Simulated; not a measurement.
# Ac2Te (antiCdI2 structure)

Method: PBEsol, scalar-relativistic; no spin polarisation; PAW, 600 eV, 8×8×4 k-mesh, Gaussian smearing of 0.05 eV. The datasets are the program's generated set soft_2.

```cif
data_structure
_symmetry_space_group_name_H-M 'P 1'
_symmetry_Int_Tables_number 1
_cell_length_a 4.2867
_cell_length_b 4.2867
_cell_length_c 7.6975
_cell_angle_alpha 90.000
_cell_angle_beta 90.000
_cell_angle_gamma 120.000
_cell_volume 122.50
loop_
_atom_site_label
_atom_site_type_symbol
_atom_site_fract_x
_atom_site_fract_y
_atom_site_fract_z
_atom_site_occupancy
Ac1 Ac 0.33333 0.66667 0.28724 1
Ac2 Ac 0.66667 0.33333 0.71276 1
Te1 Te 0.00000 0.00000 0.00000 1
```

The cell came from substitution into a structure type; whether the compound takes it is for experiment to say.

Cell and atoms are those of this level's equilibrium.

Path: Γ–M–K–Γ–A–L–H–A | L–M | H–K, with Γ = (0.000, 0.000, 0.000), M = (0.500, 0.000, 0.000), K = (0.333, 0.333, 0.000), A = (0.000, 0.000, 0.500), L = (0.500, 0.000, 0.500), H = (0.333, 0.333, 0.500) in reciprocal vectors of the calculation's cell.

Q: Is it a metal or an insulator, and if it has a gap, where are the band edges on this path?

A: A metal: bands cross the Fermi level.

Levels between -4 and 4 eV from the Fermi level at the path's named points:
| point | below E_F (eV) | above E_F (eV) |
| --- | --- | --- |
| Γ | -2.37 -2.19 -2.19 | 0.10 0.48 1.21 1.21 1.74 1.74 2.10 2.10 2.74 3.51 |
| M | -3.61 -2.69 -1.41 -0.13 | 0.53 1.34 2.13 2.41 3.01 3.24 3.60 3.92 |
| K | -3.75 -3.75 -3.32 -0.35 -0.10 -0.10 | 1.29 1.29 2.18 2.60 3.08 3.08 |
| A | -2.24 -2.24 -1.47 -0.49 | 1.06 1.06 1.79 1.84 2.45 2.45 2.73 2.73 2.93 3.10 3.10 3.81 3.81 3.85 |
| L | -3.54 -2.60 -0.95 -0.33 | 0.05 0.48 1.56 2.86 3.72 3.81 3.92 |
| H | -3.94 -3.94 -3.41 -0.29 | 0.26 0.26 1.66 2.07 2.07 2.75 2.75 3.54 3.54 3.65 |

A formal count (Ac³⁺, Te²⁻) leaves 4 electrons a formula unit beyond the anions' closed shells. They go into the bands above the anion p states, which fits the metal found.

It ran for 25 s on 4 threads of Arm Neoverse V1, on a shared host, peak memory 1.1 GiB.

For elements this heavy, spin–orbit coupling would shift levels and gaps; it isn't included here.
